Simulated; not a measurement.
**Zn2PO, before and after**

A trial structure of Zn2PO was built thus: two kinds of sheet stacked in turn (P4/nmm, No. 129) (elements of the layers in order: ZnP (ZnSb type), ZnO (SnO type)).

start.xyz

```xyz
8
Lattice="3.9393 0.0000 0.0000 0.0000 3.9393 0.0000 0.0000 0.0000 12.9935" Properties=species:S:1:pos:R:3 pbc="T T T"
Zn    0.0000    0.0000    0.0000
Zn    1.9696    1.9696    0.0000
Zn    1.9696    0.0000    6.8249
Zn    0.0000    1.9696    6.1686
P     1.9696    0.0000    1.4523
P     0.0000    1.9696   11.5412
O     1.9696    0.0000    8.6612
O     0.0000    1.9696    4.3323
```

Method: DFT PBE+D3(BJ), scalar-relativistic, plane waves, PAW. Cutoff 420 eV, Gaussian smearing, Γ-centred meshes. Cell and atoms relax first on a coarse mesh and then on a finer one. In between, the cell is made exact in the group found at 0.06 Å. In metals the finer mesh still leaves noise of several meV/atom or more. The steps can't lower the symmetry of their start. No spin polarisation in the relaxation; trial moments died out in a coarse test.

end.xyz

```xyz
8
Lattice="3.4608 0.0000 0.0000 0.0000 3.4608 0.0000 0.0000 0.0000 9.8103" Properties=species:S:1:pos:R:3 pbc="T T T"
Zn    0.0000    0.0000    0.0000
Zn    1.7304    1.7304    0.0000
Zn    1.7304    0.0000    3.9643
Zn    0.0000    1.7304    5.8460
P     1.7304    0.0000    1.6233
P     0.0000    1.7304    8.1870
O     1.7304    0.0000    5.8666
O     0.0000    1.7304    3.9437
```

The symmetry stays P4/nmm (No. 129). The volume per atom shrinks by 41.7 %, from 25.2 to 14.7 Å³. The shortest distance goes from 1.84 Å (Zn–O) to 1.90 Å (Zn–O). The ratio c/a of the conventional cell changes by a factor of 0.86. The energy falls by about 0.86 eV/atom (the start's value is from the coarse mesh). The end is written in a standard setting, so origin, axes and order of atoms can differ from the start's.

```yaml
Volume_per_atom: 14.69 Å³
Density: 5.02 g/cm³
Formation_energy: −0.23 eV/atom
Gap_on_the_12×12×4_mesh_of_the_8-atom_cell: 0 eV (a metal)
```

Energies over the elements count from the elements' standard structures at the same level (O₂ as a molecule), with no fitted energy shifts. The references include black phosphorus. Whether it is stable depends on the other phases of the system, which aren't compared here.

The last run used Gaussian smearing of 0.10 eV. Symmetry constrained the relaxation, so the result can be a saddle point. In all, the 4 runs took 13 min on 1 thread of Arm Neoverse N1, on a shared host.
